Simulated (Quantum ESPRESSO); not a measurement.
Band energies of SrO2 at -1.5 % isotropic strain

```xyz
3
Lattice="-1.7295 1.7295 3.2572 1.7295 -1.7295 3.2572 1.7295 1.7295 -3.2572" Properties=species:S:1:pos:R:3 pbc="T T T"
O      0.0000     0.0000     2.5209
O      0.0000     0.0000     3.9935
Sr     0.0000     0.0000     0.0000
```

PBEsol (Quantum ESPRESSO, PseudoDojo norm-conserving, 84 Ry, scalar-relativistic); path ΓXYSΓZS1NPY1Z,XP; energies in eV from the valence-band maximum.

```csv
k (1/Å),point,band 7,band 8,band 9,band 10,band 11,band 12,band 13,band 14
0.00,Γ,-7.00,-3.66,-3.66,-1.37,-1.37,3.85,4.97,5.23
0.32,,-6.89,-4.35,-3.70,-1.62,-1.02,4.64,4.91,6.05
0.64,,-6.62,-4.95,-3.70,-2.16,-0.42,4.78,6.72,7.19
1.07,,-6.12,-4.35,-3.59,-2.74,-0.37,4.60,7.94,8.03
1.28,X,-6.02,-4.15,-3.56,-2.83,-0.44,4.57,7.93,8.09
1.41,,-6.01,-4.15,-3.67,-2.74,-0.43,4.56,7.86,8.19
1.65,Y,-5.93,-4.30,-4.17,-2.13,-0.35,4.46,7.42,8.20
1.76,,-5.90,-4.52,-4.20,-1.84,-0.31,4.41,7.24,7.54
2.19,,-5.93,-5.00,-4.66,-0.68,-0.18,4.28,5.78,6.55
2.30,S,-5.94,-5.01,-4.70,-0.59,-0.19,4.27,5.71,6.51
2.51,,-6.26,-5.16,-4.83,-0.90,-0.41,4.50,6.34,6.81
2.83,,-6.63,-4.91,-4.58,-1.26,-0.84,4.75,6.32,6.95
3.25,,-6.95,-3.90,-3.82,-1.38,-1.31,4.20,4.94,5.67
3.46,Γ,-7.00,-3.66,-3.66,-1.37,-1.37,3.85,4.97,5.23
3.57,,-6.89,-3.68,-3.68,-1.32,-1.32,3.80,4.71,5.30
3.89,,-5.83,-3.84,-3.84,-0.75,-0.75,3.31,3.31,5.74
4.32,,-5.38,-3.96,-3.96,-0.04,-0.04,2.76,3.68,6.53
4.43,Z,-5.40,-3.96,-3.96,0.00,0.00,2.73,3.80,6.59
4.64,,-5.45,-4.17,-4.09,-0.08,-0.01,3.13,3.86,6.97
5.08,S1,-5.94,-5.01,-4.70,-0.59,-0.19,4.27,5.71,6.51
5.41,,-5.80,-5.24,-4.83,-0.77,-0.35,3.58,6.10,6.75
5.63,N,-5.58,-5.39,-4.85,-0.79,-0.40,3.22,6.00,7.01
5.73,,-5.58,-5.34,-4.82,-0.81,-0.44,3.23,6.06,7.07
6.13,,-5.53,-4.53,-4.33,-1.25,-1.13,3.37,7.16,7.94
6.43,,-5.48,-4.06,-4.04,-1.49,-1.48,3.44,7.93,7.95
6.53,P,-5.48,-4.02,-4.02,-1.51,-1.51,3.45,7.99,7.99
6.74,,-5.61,-4.10,-3.96,-2.03,-0.95,3.69,7.83,8.20
7.14,Y1,-5.93,-4.30,-4.17,-2.13,-0.35,4.46,7.42,8.20
7.39,,-5.78,-4.83,-4.16,-1.15,-0.23,4.27,6.03,7.00
7.64,,-5.59,-4.69,-4.09,-0.36,-0.10,4.02,4.15,7.32
7.98,,-5.40,-4.01,-3.97,-0.01,0.00,2.79,3.81,6.65
8.06,Z,-5.40,-3.96,-3.96,0.00,0.00,2.73,3.80,6.59
8.06,X,-6.02,-4.15,-3.56,-2.83,-0.44,4.57,7.93,8.09
8.16,,-5.97,-4.14,-3.62,-2.73,-0.49,4.45,7.93,8.09
8.54,P,-5.48,-4.02,-4.02,-1.51,-1.51,3.45,7.99,7.99
```

The PBEsol gap is direct, 2.73 eV at Z.

Geometry strained from the cell relaxed with PBEsol, atoms relaxed again.
